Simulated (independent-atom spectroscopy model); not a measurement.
## X-ray reflectivity of AlAs / SiC

Simulated: specular X-ray reflectivity by Parratt recursion with Névot-Croce roughness and Henke factors; no beam divergence or background; θ is the grazing angle of incidence, not 2θ. Photon energy 10000 eV; layers from the top.

```csv
layer,density (g/cm³),thickness (nm),roughness of its top (nm)
AlAs,3.41,4.34,0.52
SiC,3.21,substrate,0.4
```

(θ (°), log₁₀ R): (0.100, -0.01), (0.150, -0.02), (0.200, -0.04), (0.250, -1.14), (0.300, -1.70), (0.350, -2.09), (0.400, -2.41), (0.450, -2.66), (0.500, -2.87), (0.550, -3.04), (0.600, -3.19), (0.650, -3.33), (0.700, -3.46), (0.750, -3.59), (0.800, -3.72), (0.850, -3.86), (0.900, -4.00), (0.950, -4.15), (1.000, -4.30), (1.050, -4.46), (1.100, -4.62), (1.150, -4.77), (1.200, -4.91), (1.250, -5.03), (1.300, -5.13), (1.350, -5.22), (1.400, -5.29), (1.450, -5.37), (1.500, -5.44), (1.550, -5.53), (1.600, -5.62), (1.650, -5.73), (1.700, -5.85), (1.750, -5.99), (1.800, -6.14), (1.850, -6.30), (1.900, -6.47), (1.950, -6.64), (2.000, -6.80), (2.050, -6.93), (2.100, -7.04), (2.150, -7.11), (2.200, -7.17), (2.250, -7.22), (2.300, -7.28), (2.350, -7.35), (2.400, -7.44), (2.450, -7.55), (2.500, -7.68), (2.550, -7.83)

The reflectivity stays below one half from 0.25° on. Away from its ends the grid shows no minima deeper than 0.02 in log₁₀ R, and log₁₀ R is -7.8 at 2.55°.
